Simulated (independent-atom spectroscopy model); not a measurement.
Simulated primary fluorescence of a thick homogeneous sample (Sherman equation, xraylib cascade cross sections); no secondary enhancement or detector response. Only a fixed set of main lines is modelled (Kα, Kβ; from Sc Lℓ, Lη, Lα, Lβ1-4,6,15, Lγ1-3; from Gd Mα and Mβ, which are rough), and Siegbahn partners within 80 eV are merged at their weighted mean. Lines under 1 keV or 0.3 % are left out. Conditions: 40 keV photons, incidence 90°, take-off 30° from the surface.

**Question.** Every element of the compound shows at least one peak. Which elements are present, and in what ratio?

```tsv
energy (keV)	relative intensity
3.443	0.39
6.925	0.55
25.044	52.6
25.271	100.0
28.471	34.1
29.111	6.6
```

**Answer.** CoSn. Assignments: 3.443 Sn Lα1,2, 6.925 Co Kα1,2, 25.044 Sn Kα2, 25.271 Sn Kα1, 28.471 Sn Kβ1,3, 29.111 Sn Kβ2. In a thick sample the intensity ratios also depend on absorption in the matrix, so the composition follows only by matching a full calculation.
